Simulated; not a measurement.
Here is the system:

ScF$_{3}$:
Space group R-3c, hexagonal axes (No. 167); a = b = 5.6236 Å, c = 13.9670 Å, α = β = 90.00°, γ = 120.00°

| atom | site | symmetry | x | y | z |
|---|---|---|---|---|---|
| Sc | 6b | -3. | 0.0000 | 0.0000 | 0.0000 |
| F | 18e | .2 | 0.5482 | 0.5482 | 0.2500 |
(The calculation used a cell of 8 atoms; values per cell refer to that cell.)

This is the r²SCAN-relaxed structure.

Problem. All from r²SCAN (plane waves, PAW), unless another level is named. Predict the Bader charges.

Solution. Sc +2.29, F -0.76 e.

Problem. Give the static dielectric constant ε0 (ions relaxed, cell fixed).

Solution. 7.43 (xx = yy), 7.64 (zz).

Problem. What about the Born charges (a third of the trace)?

Solution. Sc +3.88, F -1.29 e.

The first step of the workflow began from a Materials Project structure, measured or hypothetical; the Crystallography Open Database copy checked does not list it. COD files the formula under space group No. 155, 191, 194, 221, so this cell is another polymorph or a model. Whether it is the stable phase at ambient conditions was not checked. Symmetry was held in the r²SCAN relaxation; phonons on a q-mesh show no instability. The run is not spin-polarised.

Potentials: the later of the program's two PAW sets.
